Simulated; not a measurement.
Relaxed-ion elastic tensor of MgSe (rock salt, Fm-3m) in GPa (Voigt order), r²SCAN (plane waves, PAW); density 4.19 g/cm³, 20.48 Å³ per atom.

```
      1     2     3     4     5     6
-  ----  ----  ----  ----  ----  ----
1   125  37.0  37.0   0.0   0.0   0.0
2  37.0   125  37.0   0.0   0.0   0.0
3  37.0  37.0   125   0.0   0.0   0.0
4   0.0   0.0   0.0  48.5   0.0   0.0
5   0.0   0.0   0.0   0.0  48.5   0.0
6   0.0   0.0   0.0   0.0   0.0  48.5
```

### Question
Is the crystal mechanically stable?

### Answer
Yes: the smallest eigenvalue of C is 48.5 GPa.

### Question
Work out the Voigt, Reuss and Hill averages.

### Answer
K_V = 66.2, K_R = 66.2, K_H = 66.2; G_V = 46.6, G_R = 46.5, G_H = 46.6 GPa.

### Question
Give Young's modulus, Poisson's ratio, Pugh's ratio and the universal anisotropy index.

### Answer
E = 9KG/(3K + G) = 113 GPa; ν = 0.22; K/G = 1.42 (brittle by the Pugh limit of 1.75); A_U = 5G_V/G_R + K_V/K_R − 6 = 0.01.

### Question
Estimate the sound speeds and the Debye temperature.

### Answer
v_l = √((K + 4G/3)/ρ) = 5540 m/s, v_t = √(G/ρ) = 3330 m/s, mean 3690 m/s; Θ = (h/k)(3n/4πV)^(1/3) v_m = 401 K.

### Question
Give the Zener ratio and Young's modulus along [100], [110] and [111].

### Answer
A = 2C44/(C11 − C12) = 1.11; 1/E = S11 − 2(S11 − S12 − S44/2)Γ with Γ = 0, 1/4, 1/3 gives 108, 114, 117 GPa.

The cell was relaxed with r²SCAN under the symmetry of its start.

Potentials: the later of the program's two PAW sets.
